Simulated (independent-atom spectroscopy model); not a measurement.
## X-ray reflectivity of CeO₂ / SiO₂

Model calculation of the specular X-ray reflectivity by Parratt recursion with Névot-Croce roughness and Henke factors; no beam divergence or background; θ is the grazing angle of incidence, not 2θ. Photon energy 10000 eV; layers from the top.

```
layer  density (g/cm³)  thickness (nm)  roughness of its top (nm)
 CeO₂              6.2            6.25                       0.45
 SiO₂              2.2       substrate                       0.98
```

(θ (°), log₁₀ R): (0.100, -0.04), (0.150, -0.07), (0.200, -0.29), (0.250, -0.51), (0.300, -0.75), (0.350, -1.02), (0.400, -1.33), (0.450, -1.68), (0.500, -2.07), (0.550, -2.52), (0.600, -2.95), (0.650, -3.14), (0.700, -3.11), (0.750, -3.07), (0.800, -3.09), (0.850, -3.16), (0.900, -3.29), (0.950, -3.45), (1.000, -3.64), (1.050, -3.84), (1.100, -4.02), (1.150, -4.17), (1.200, -4.26), (1.250, -4.32), (1.300, -4.38), (1.350, -4.45), (1.400, -4.53), (1.450, -4.63), (1.500, -4.75), (1.550, -4.86), (1.600, -4.98), (1.650, -5.09), (1.700, -5.19), (1.750, -5.29), (1.800, -5.38), (1.850, -5.47), (1.900, -5.57), (1.950, -5.66), (2.000, -5.76), (2.050, -5.86), (2.100, -5.96), (2.150, -6.06), (2.200, -6.16), (2.250, -6.27), (2.300, -6.37), (2.350, -6.47), (2.400, -6.57), (2.450, -6.67), (2.500, -6.77), (2.550, -6.88), (2.600, -6.98), (2.650, -7.09), (2.700, -7.19), (2.750, -7.30), (2.800, -7.41), (2.850, -7.52), (2.900, -7.63), (2.950, -7.74), (3.000, -7.85), (3.050, -7.96)

The reflectivity stays below one half from 0.25° on. Away from its ends the grid shows 1 minimum deeper than 0.02 in log₁₀ R, and log₁₀ R is -8.0 at 3.05°.
